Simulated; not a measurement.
**Question.** SiRu (CsCl type, space group No. 221) is relaxed with PBEsol (plane waves, PAW). What lattice parameters of the conventional cell result?

**Answer.** a = 2.910 Å.

**Question.** Is it a metal or does it have a gap at this level?

**Answer.** No gap at this level.

Space group Pm-3m (CsCl type). The first step of the workflow began from a Materials Project structure, measured or hypothetical; the Crystallography Open Database copy checked does not list it. Whether it is the stable phase at ambient conditions was not checked. The cell was relaxed with PBEsol under the symmetry of its start; its stability against distortions is not shown here. No spin polarisation was allowed. Scalar-relativistic: spin–orbit coupling is off unless named, which matters more the heavier the elements.

Potentials: the earlier of the program's two PAW sets. The files were generated under PBE; for other functionals the program regenerates the frozen cores, and for LDA and PBEsol the local potential too.
